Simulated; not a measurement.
A starting guess for Ti2SiB2:

```xyz
5
Lattice="1.5182 -5.7398 0.0000 1.5182 5.7398 0.0000 0.0000 0.0000 3.0074" Properties=species:S:1:pos:R:3 pbc="T T T"
Si     0.0000     0.0000     0.0000
Ti     1.5182     1.6867     1.5037
Ti     1.5182    -1.6867     1.5037
B      1.5182     3.3774     0.0000
B      1.5182    -3.3774     0.0000
```

Problem. What pressure and largest force component does PBEsol in a plane-wave PAW code find here?

Solution. 7.2 GPa and 1.50 eV/Å.

Problem. Cell and atoms are relaxed under the start's symmetry. What changes?

Solution. The volume grows by 0.9 % and the energy changes by -182 meV/atom; space group Cmmm. Structure at the end of this first relaxation, on a coarse k-mesh:
```xyz
5
Lattice="1.5065 -5.2163 0.0000 1.5065 5.2163 0.0000 0.0000 0.0000 3.3653" Properties=species:S:1:pos:R:3 pbc="T T T"
Si     0.0000     0.0000     0.0000
Ti     1.5065     1.4178     1.6826
Ti     1.5065    -1.4178     1.6826
B      1.5065     3.0515     0.0000
B      1.5065    -3.0515     0.0000
```

The start of the workflow was typed in or built on a structure type; neither database checked (COD, Materials Project) lists it. Its standing as an ambient phase is unchecked. The PBEsol relaxation kept the symmetry of its start; whether a distortion lowers the energy is not shown. No spin polarisation was allowed.

Potentials: the earlier of the program's two PAW sets. The files were generated under PBE; for other functionals the program regenerates the frozen cores, and for LDA and PBEsol the local potential too.
